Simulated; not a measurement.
Input file for the program:

Input:
```yaml
crystal:
  lattice:
    - [4.5264978501, 0.0, 0.0]
    - [0.0, 4.5264978501, 0.0]
    - [0.0, 0.0, 4.5264978501]
  atoms:
    - { symbol: Rb, position: [0.0, 0.0, 0.0] }
    - { symbol: Ca, position: [0.5, 0.5, 0.5] }
    - { symbol: H, position: [0.5, 0.0, 0.5] }
    - { symbol: H, position: [0.0, 0.5, 0.5] }
    - { symbol: H, position: [0.5, 0.5, 0.0] }
kpoints:
  mp_grid: { grid: [4, 4, 4] }
hamiltonian:
  xc: hse06
  pseudopotentials: { kind: paw }
magnetization: { noncollinear: true, spin_orbit: true }
scf:
  n_extra_bands: 12
  occupations: { method: gaussian, width: 0.02 }
output:
  eigenvalues: true
  eigenstates:
    e_range: [-9.0, 14.7]
    kpoints:
      - [0.5, 0.5, 0.0]  # VBM
      - [0.5, 0.5, 0.0]  # CBM
      - [0.0, 0.0, 0.0]  # GAMMA
      - [0.5, 0.5, 0.5]  # R
      - [0.5, 0.5, 0.0]  # M
      - [0.0, 0.5, 0.0]  # X
```

Output (shortened):

```
Pseudopotential: Rb, paw_fr, valence charge 9
Pseudopotential: Ca, paw_fr, valence charge 10
Pseudopotential: H, paw_fr, valence charge 1
Functional definition: HSE06
non-collinear run that drives no moment, with spin-orbit …
Crystal: 5 atoms, lattice volume = 92.744 Å³
Basis set: ecut = 420 eV, 1839 PW (Γ)
Bands: 34, of which v1, the nominal top of the filled ones, is band 22 counted from 1 (21 counted from 0)
Symmetry: 48 space group operations + 48 with time reversal
k-points: 10 of 64
Projection manifold: j_resolved (fully-relativistic pseudo-atomic orbitals)
SCF iter   1: F=—  HF=-5135.294410 eV  |F-HF|=—  |Δ(HF+E_count)|=         —  Δρ=5.28e-2  dr2=3.11e0  dr2_m=0.00e0 (ungated)  ethr=1.00e-1  |M|=0.00e0 ∫|m|=0.00e0 μB  |m|>n=0.0e0 m-floor=0.0e0 τ_xc=0.0e0  β_m=0.30  ⟨swp⟩=8.9  Hψ=1342  notcnv=0
preconditioner: auto → none
SCF iter   2: F=—  HF=-5134.538292 eV  |F-HF|=—  |Δ(HF+E_count)|=   7.56e-1  Δρ=2.86e-2  dr2=9.61e-1  dr2_m=0.00e0 (ungated)  ethr=1.41e-2  |M|=0.00e0 ∫|m|=0.00e0 μB  |m|>n=0.0e0 m-floor=0.0e0 τ_xc=0.0e0  β_m=0.49  ⟨swp⟩=4.8  Hψ=780  notcnv=0  defer=4
iter 3 solved again at ethr=6.05e-5 eV; its pass at ethr=4.37e-3 eV (dr2=1.33e-2 eV) is discarded
SCF iter   3: F=—  HF=-5134.298019 eV  |F-HF|=—  |Δ(HF+E_count)|=   2.40e-1  Δρ=4.79e-3  dr2=1.45e-2  dr2_m=0.00e0 (ungated)  ethr=6.05e-5  |M|=0.00e0 ∫|m|=0.00e0 μB  |m|>n=0.0e0 m-floor=0.0e0 τ_xc=0.0e0  β_m=0.74  ⟨swp⟩=5.9  Hψ=2000  notcnv=0  defer=14
SCF iter   4: F=—  HF=-5134.302038 eV  |F-HF|=—  |Δ(HF+E_count)|=   4.02e-3  Δρ=2.54e-3  dr2=7.69e-3  dr2_m=0.00e0 (ungated)  ethr=6.05e-5  |M|=0.00e0 ∫|m|=0.00e0 μB  |m|>n=0.0e0 m-floor=0.0e0 τ_xc=0.0e0  β_m=0.62  ⟨swp⟩=5.6  Hψ=1254  notcnv=0  defer=4
SCF iter   5: F=-5134.299431 eV  HF=-5134.299881 eV  |F-HF|=4.50e-4  |Δ(HF+E_count)|=   2.16e-3  Δρ=8.96e-4  dr2=9.88e-4  dr2_m=0.00e0 (ungated)  ethr=3.49e-5  |M|=0.00e0 ∫|m|=0.00e0 μB  |m|>n=0.0e0 m-floor=0.0e0 τ_xc=0.0e0  ⟨swp⟩=4.2  Hψ=918  notcnv=0  defer=4
SCF 1 stopped early in 5 iterations: F = -5134.299431 eV  dr2 = 9.88e-4
Crystal: 5 atoms, lattice volume = 92.744 Å³
Projection manifold: j_resolved (fully-relativistic pseudo-atomic orbitals)
Exchange kernel: α = 0.2500, screened, ω = 0.2079 Å⁻¹, Wigner–Seitz truncation, v(0) = 1042.6046 eV·Å³, q-mesh 4×4×4, nearest image of the exchange supercell L …
Frozen-core exchange: fock
SCF iter   1: F=—  HF=-5136.364377 eV  |F-HF|=—  |Δ(HF+E_count)|=         —  Δρ=2.65e-3  dr2=9.73e-3  dr2_m=0.00e0 (ungated)  ethr=4.49e-5  |M|=0.00e0 ∫|m|=0.00e0 μB  |m|>n=0.0e0 m-floor=0.0e0 τ_xc=0.0e0  β_m=0.30  ⟨swp⟩=7.9  Hψ=1484  notcnv=0
preconditioner: auto → none
SCF iter   2: F=—  HF=-5136.361263 eV  |F-HF|=—  |Δ(HF+E_count)|=   3.11e-3  Δρ=1.54e-3  dr2=2.82e-3  dr2_m=0.00e0 (ungated)  ethr=4.02e-5  |M|=0.00e0 ∫|m|=0.00e0 μB  |m|>n=0.0e0 m-floor=0.0e0 τ_xc=0.0e0  β_m=0.65  ⟨swp⟩=3.7  Hψ=876  notcnv=0  defer=2
SCF iter   3: F=—  HF=-5136.361081 eV  |F-HF|=—  |Δ(HF+E_count)|=   1.82e-4  Δρ=2.46e-4  dr2=3.40e-4  dr2_m=0.00e0 (ungated)  ethr=8.81e-6  |M|=0.00e0 ∫|m|=0.00e0 μB  |m|>n=0.0e0 m-floor=0.0e0 τ_xc=0.0e0  β_m=0.67  ⟨swp⟩=4.3  Hψ=1014  notcnv=0  defer=2
SCF iter   4: F=—  HF=-5136.365742 eV  |F-HF|=—  |Δ(HF+E_count)|=   4.66e-3  Δρ=2.90e-4  dr2=1.05e-4  dr2_m=0.00e0 (ungated)  ethr=1.52e-7  |M|=0.00e0 ∫|m|=0.00e0 μB  |m|>n=0.0e0 m-floor=0.0e0 τ_xc=0.0e0  β_m=0.67  ⟨swp⟩=5.1  Hψ=1256  notcnv=0
SCF iter   5: F=-5136.365699 eV  HF=-5136.365699 eV  |F-HF|=3.08e-8  |Δ(HF+E_count)|=   4.32e-5  Δρ=3.66e-5  dr2=2.43e-6  dr2_m=0.00e0 (ungated)  ethr=1.52e-7  |M|=0.00e0 ∫|m|=0.00e0 μB  |m|>n=0.0e0 m-floor=0.0e0 τ_xc=0.0e0  ⟨swp⟩=4.2  Hψ=766  notcnv=0
SCF 2 stopped early in 5 iterations: F = -5136.365699 eV  dr2 = 2.43e-6
hybrid outer 1: dexx = +5.226e-3 eV, tail = 3.70e-5 eV
Crystal: 5 atoms, lattice volume = 92.744 Å³
Projection manifold: j_resolved (fully-relativistic pseudo-atomic orbitals)
Exchange kernel: α = 0.2500, screened, ω = 0.2079 Å⁻¹, Wigner–Seitz truncation, v(0) = 1042.6046 eV·Å³, q-mesh 4×4×4, nearest image of the exchange supercell L …
Frozen-core exchange: fock
SCF iter   1: F=—  HF=-5136.365849 eV  |F-HF|=—  |Δ(HF+E_count)|=         —  Δρ=8.79e-5  dr2=8.70e-6  dr2_m=0.00e0 (ungated)  ethr=8.42e-7  |M|=0.00e0 ∫|m|=0.00e0 μB  |m|>n=0.0e0 m-floor=0.0e0 τ_xc=0.0e0  β_m=0.30  ⟨swp⟩=6.3  Hψ=1072  notcnv=0
preconditioner: auto → none
iter 2 solved again at ethr=1.82e-10 eV; its pass at ethr=3.76e-8 eV (dr2=4.01e-8 eV) is discarded
SCF iter   2: F=—  HF=-5136.365846 eV  |F-HF|=—  |Δ(HF+E_count)|=   3.87e-6  Δρ=1.23e-5  dr2=5.06e-7  dr2_m=0.00e0 (ungated)  ethr=1.82e-10  |M|=0.00e0 ∫|m|=0.00e0 μB  |m|>n=0.0e0 m-floor=0.0e0 τ_xc=0.0e0  β_m=0.61  ⟨swp⟩=4.4  Hψ=1592  notcnv=0  defer=4
SCF iter   3: F=—  HF=-5136.365849 eV  |F-HF|=—  |Δ(HF+E_count)|=   3.76e-6  Δρ=1.73e-5  dr2=2.92e-7  dr2_m=0.00e0 (ungated)  ethr=1.75e-10  |M|=0.00e0 ∫|m|=0.00e0 μB  |m|>n=0.0e0 m-floor=0.0e0 τ_xc=0.0e0  β_m=0.61  ⟨swp⟩=5.4  Hψ=1144  notcnv=0  defer=4
SCF iter   4: F=-5136.365849 eV  HF=-5136.365849 eV  |F-HF|=3.66e-10  |Δ(HF+E_count)|=   1.26e-7  Δρ=1.47e-6  dr2=1.91e-8  dr2_m=0.00e0 (ungated)  ethr=1.75e-10  |M|=0.00e0 ∫|m|=0.00e0 μB  |m|>n=0.0e0 m-floor=0.0e0 τ_xc=0.0e0  ⟨swp⟩=4.8  Hψ=770  notcnv=0  defer=4
SCF 3 converged in 4 iterations: F = -5136.365849 eV  dr2 = 1.91e-8
hybrid outer 2: dexx = +4.411e-6 eV, tail = 4.67e-8 eV, Δε = 2.95e-3 eV (about 1.02e-4 eV left of the loop's levels)
NSCF: frozen V_eff on 6 k-points
hybrid SCF converged: 2 outer / 9 inner (+5 warm-up), last move |dexx| = 4.41e-6 eV, tail = 4.67e-8 eV
Stability not checked (fock_operator)
Magnetization: |M| = 0.0000 μB,  M = (+0.0000, +0.0000, +0.0000) μB
Absolute magnetization: 0.0000 μB (∫|m|)
  site 0: m = (+0.0000, +0.0000, +0.0000) μB, |m| = 0.0000 μB  (R = 1.32 Å)
  site 1: m = (+0.0000, +0.0000, +0.0000) μB, |m| = 0.0000 μB  (R = 0.93 Å)
  site 2: m = (+0.0000, +0.0000, +0.0000) μB, |m| = 0.0000 μB  (R = 0.93 Å)
  site 3: m = (+0.0000, +0.0000, +0.0000) μB, |m| = 0.0000 μB  (R = 0.93 Å)
  site 4: m = (+0.0000, +0.0000, +0.0000) μB, |m| = 0.0000 μB  (R = 0.93 Å)
Free energy (F): -5136.365849 eV
Frozen-core exchange: fock
Harris-Foulkes:  -5136.365849 eV  (|F-HF|=3.66e-10)
Internal energy: -5136.365849 eV  (E = F + TS)
E sigma→0 (E₀):  -5136.365849 eV
Fermi energy:    3.525112 eV
--- Per-component energies (eV) ---
  E_band       = -296.513889
  E_kinetic    = 510.838546
  E_local      = -1408.631299  (includes V_loc(G=0)·N_el)
  E_nonlocal   = 239.599867
  E_hartree    = 422.839126
  E_xc         = -237.117179
  E_vxc        = -273.795277  (∫ρ·V_xc dr)
  E_exx        = -53.699320  (= α·E_x^exact, valence–valence)
  E_paw        = -3484.936274  (= ΣΔE_a)
  E_vpaw       = -102.802009  (= ΣTr[D̂ρ^β])
  E_aug_tail   = -0.003363  (compensation charges beyond the density's cutoff)
  E_ewald      = -1124.738727
  E_core_change = -0.517227  (= ΣΔE_core)
  E_smearing   =  0.000000  (= −TS)
  E_closure    = 0.000000  (closes the sum)
  Σ components = -5136.365849   (vs F -5136.365849, Δ=-9.09e-13)
  [band-id]    e_kinetic+e_local+e_nonlocal+2·e_hartree+e_vxc+2·e_exx+e_vpaw+e_augmentation_tail = -296.513923   (vs E_band -296.513889, Δ=-3.38e-5)
--- Band table (eV; the first three rows and the last of 10) ---
  k-point 0: bands = ["-39.9640", "-39.9640", "-25.7054", "-25.7054", "-19.7585", "-19.7585", "-19.3715", "-19.3715", "-19.3715", "-19.3715", "-9.2084", "-9.2084", "-8.3003", "-8.3003", "-8.3003", "-8.3003", "-1.6449", "-1.6449", "0.9719", "0.9719", "0.9719", …
  k-point 1: bands = ["-39.9633", "-39.9633", "-25.7020", "-25.7020", "-19.7650", "-19.7650", "-19.3854", "-19.3854", "-19.3707", "-19.3707", "-9.2403", "-9.2403", "-8.3760", "-8.3760", "-8.2934", "-8.2934", "-1.1194", "-1.1194", "0.9640", "0.9640", "1.0892", …
  k-point 2: bands = ["-39.9626", "-39.9626", "-25.6986", "-25.6986", "-19.7721", "-19.7721", "-19.3987", "-19.3987", "-19.3699", "-19.3699", "-9.2776", "-9.2776", "-8.4408", "-8.4408", "-8.2865", "-8.2865", "-0.2962", "-0.2962", "0.6147", "0.6147", "1.2158", …
  k-point 9: bands = ["-39.9599", "-39.9599", "-25.6849", "-25.6849", "-19.7968", "-19.7968", "-19.4123", "-19.4123", "-19.4123", "-19.4123", "-9.3181", "-9.3181", "-8.4318", "-8.4318", "-8.4318", "-8.4318", "1.0765", "1.0765", "1.1002", "1.1002", "1.1002", …
```

Cost: about 4 core-minutes (a rough figure) on shared cores.

The points marked VBM and CBM come from a semilocal run.

Space group Pm-3m (cubic perovskite). The workflow started from a Materials Project entry (that database holds measured and hypothetical structures alike); the Crystallography Open Database files this formula in space group No. 221, but the cells were not matched. Whether it is the stable phase at ambient conditions was not checked. The HSE06 relaxation kept the symmetry of its start; whether a distortion lowers the energy is not shown.

Potentials: the later of the program's two PAW sets.

The program is a plane-wave DFT code.
